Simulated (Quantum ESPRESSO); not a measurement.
Band energies of GaSe

```
CELL_PARAMETERS angstrom
      3.77945     0.00000     0.00000
     -1.88973     3.27310     0.00000
      0.00000     0.00000    15.83437
ATOMIC_POSITIONS crystal
  Ga 0.00000 0.00000 0.07720
  Ga 0.00000 0.00000 0.92280
  Ga 0.66667 0.33333 0.42280
  Ga 0.66667 0.33333 0.57720
  Se 0.66667 0.33333 0.84878
  Se 0.66667 0.33333 0.15122
  Se 0.33333 0.66667 0.65130
  Se 0.33333 0.66667 0.34870
```

PBEsol (pw.x of Quantum ESPRESSO, ONCV potentials, no spin-orbit coupling); path ΓMKΓALHA,LM,KH; energies in eV from the valence-band maximum.

| k (1/Å) | point | band 54 | band 55 | band 56 | band 57 | band 58 | band 59 | band 60 | band 61 |
|---|---|---|---|---|---|---|---|---|---|
| 0.00 | Γ | -1.42 | -1.42 | -1.29 | -1.29 | 0.00 | 0.65 | 1.71 | 1.95 |
| 0.38 |  | -1.96 | -1.95 | -1.75 | -1.29 | -0.50 | 2.06 | 2.07 | 2.34 |
| 0.96 | M | -2.69 | -2.44 | -2.44 | -2.35 | -2.06 | 1.08 | 1.18 | 1.53 |
| 1.51 | K | -3.04 | -2.46 | -2.36 | -2.31 | -2.31 | 1.57 | 1.61 | 2.28 |
| 1.70 |  | -3.07 | -2.70 | -2.29 | -2.12 | -1.97 | 1.69 | 1.94 | 2.30 |
| 2.07 |  | -2.72 | -2.58 | -2.16 | -1.27 | -0.98 | 2.37 | 2.42 | 2.59 |
| 2.62 | Γ | -1.42 | -1.42 | -1.29 | -1.29 | 0.00 | 0.65 | 1.71 | 1.95 |
| 2.62 | A | -1.34 | -1.33 | -1.33 | -0.98 | -0.97 | 1.34 | 1.37 | 1.98 |
| 2.94 |  | -1.94 | -1.70 | -1.68 | -0.74 | -0.71 | 2.07 | 2.09 | 2.50 |
| 3.26 |  | -2.58 | -2.28 | -2.26 | -1.48 | -1.39 | 1.37 | 1.49 | 1.76 |
| 3.58 | L | -2.67 | -2.53 | -2.51 | -2.18 | -1.95 | 0.97 | 1.05 | 1.52 |
| 3.77 |  | -3.07 | -2.73 | -2.50 | -2.12 | -1.93 | 1.40 | 1.52 | 2.03 |
| 4.14 | H | -3.00 | -2.81 | -2.45 | -2.35 | -2.00 | 1.41 | 1.69 | 2.32 |
| 4.27 |  | -3.31 | -2.51 | -2.34 | -2.25 | -2.02 | 1.56 | 1.74 | 2.37 |
| 4.55 |  | -3.22 | -2.62 | -2.56 | -1.46 | -1.40 | 2.18 | 2.28 | 2.58 |
| 4.97 |  | -1.89 | -1.69 | -1.67 | -0.70 | -0.68 | 2.12 | 2.12 | 2.85 |
| 5.24 | A | -1.34 | -1.33 | -1.33 | -0.98 | -0.97 | 1.34 | 1.37 | 1.98 |
| 5.24 | L | -2.67 | -2.53 | -2.51 | -2.18 | -1.95 | 0.97 | 1.05 | 1.52 |
| 5.44 | M | -2.69 | -2.44 | -2.44 | -2.35 | -2.06 | 1.08 | 1.18 | 1.53 |
| 5.44 | K | -3.04 | -2.46 | -2.36 | -2.31 | -2.31 | 1.57 | 1.61 | 2.28 |
| 5.64 | H | -3.00 | -2.81 | -2.45 | -2.35 | -2.00 | 1.41 | 1.69 | 2.32 |

The PBEsol gap is direct, 0.65 eV at Γ.

Spin-orbit splittings are left out.

Geometry relaxed with PBE+D3(BJ).
